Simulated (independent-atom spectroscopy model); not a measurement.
**X-ray reflectivity of Ga₂O₃ / Ti / Cr / SiO₂**

Simulated: specular X-ray reflectivity by Parratt recursion with Névot-Croce roughness and Henke factors; no beam divergence or background; θ is the grazing angle of incidence, not 2θ. Photon energy 10000 eV; layers from the top.

```
layer  density (g/cm³)  thickness (nm)  roughness of its top (nm)
Ga₂O₃             5.87            26.2                       0.45
   Ti             4.35            3.28                       0.58
   Cr             6.63            32.4                       0.54
 SiO₂              2.2       substrate                       0.75
```

```
θ (°)  log₁₀ R
 0.06     0.00
 0.07     0.00
 0.08     0.00
 0.09     0.00
  0.1    -0.01
 0.11    -0.01
 0.12    -0.01
 0.13    -0.01
 0.14    -0.01
 0.15    -0.01
 0.16    -0.01
 0.17    -0.01
 0.18    -0.01
 0.19    -0.01
  0.2    -0.01
 0.21    -0.02
 0.22    -0.02
 0.23    -0.02
 0.24    -0.03
 0.25    -0.04
 0.26    -0.08
 0.27    -0.44
 0.28    -0.54
 0.29    -0.37
  0.3    -0.80
 0.31    -1.39
 0.32    -1.89
 0.33    -1.19
 0.34    -0.85
 0.35    -0.99
 0.36    -1.42
 0.37    -1.47
 0.38    -1.46
 0.39    -2.03
  0.4    -2.70
 0.41    -1.61
 0.42    -1.41
 0.43    -1.56
 0.44    -1.86
 0.45    -1.80
 0.46    -1.65
 0.47    -1.75
 0.48    -2.25
 0.49    -4.31
  0.5    -2.36
 0.51    -2.04
 0.52    -2.10
 0.53    -2.34
 0.54    -2.25
 0.55    -1.99
 0.56    -1.92
 0.57    -2.07
 0.58    -2.54
 0.59    -4.15
  0.6    -3.06
 0.61    -2.67
 0.62    -2.75
 0.63    -3.00
 0.64    -2.72
 0.65    -2.36
```

The reflectivity stays below one half from 0.27° on. Away from its ends the grid shows 8 minima deeper than 0.02 in log₁₀ R, and log₁₀ R is -2.4 at 0.65°.
